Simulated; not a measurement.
Starting cell, Mg2Ge (anti-fluorite):

```
CELL_PARAMETERS angstrom
      0.00000     3.21062     3.21062
      3.21062     0.00000     3.21062
      3.21062     3.21062     0.00000
ATOMIC_POSITIONS crystal
  Ge 0.00000 0.00000 0.00000
  Mg 0.25000 0.25000 0.25000
  Mg 0.75000 0.75000 0.75000
```

The atoms are displaced by Q × the pattern below (from a DFPT mode at Γ, largest move 1; Q in Å), at fixed cell. It is one choice among 3 degenerate patterns.

```csv
atom,x,y,z
Ge1,0.000,0.000,-0.669
Mg2,0.000,0.000,1.000
Mg3,0.000,0.000,1.000
```

Calculation: PBE (plane waves to 420 eV, PAW, scalar-relativistic). k mesh 9×9×9 (Γ-centred), Fermi-Dirac smearing 0.05 eV. Mg2Ge was relaxed with its symmetry unable to fall.

```json
[
 {"Q (Å)": "-0.100", "−dE/dQ from forces (eV/Å)": "1.280"},
 {"Q (Å)": "-0.083", "−dE/dQ from forces (eV/Å)": "1.069"},
 {"Q (Å)": "-0.067", "−dE/dQ from forces (eV/Å)": "0.857"},
 {"Q (Å)": "-0.050", "−dE/dQ from forces (eV/Å)": "0.644"},
 {"Q (Å)": "-0.033", "−dE/dQ from forces (eV/Å)": "0.430"},
 {"Q (Å)": "-0.017", "−dE/dQ from forces (eV/Å)": "0.215"},
 {"Q (Å)": "0.000", "−dE/dQ from forces (eV/Å)": "0.000"},
 {"Q (Å)": "0.017", "−dE/dQ from forces (eV/Å)": "-0.215"},
 {"Q (Å)": "0.033", "−dE/dQ from forces (eV/Å)": "-0.430"},
 {"Q (Å)": "0.050", "−dE/dQ from forces (eV/Å)": "-0.644"},
 {"Q (Å)": "0.067", "−dE/dQ from forces (eV/Å)": "-0.857"},
 {"Q (Å)": "0.083", "−dE/dQ from forces (eV/Å)": "-1.069"},
 {"Q (Å)": "0.100", "−dE/dQ from forces (eV/Å)": "-1.280"}
]
```

Question: What harmonic wavenumber does the curvature at Q = 0 give?

Answer: 208 cm⁻¹. E″ = 12.91 eV/Å², M = Σ mᵢ|uᵢ|² = 81.1 u, ν̃ = 521.5·√(|E″|/M).

(A displaced cell: forces are minus the slopes of the energy, force constants its curvatures, and phonons follow from these.)
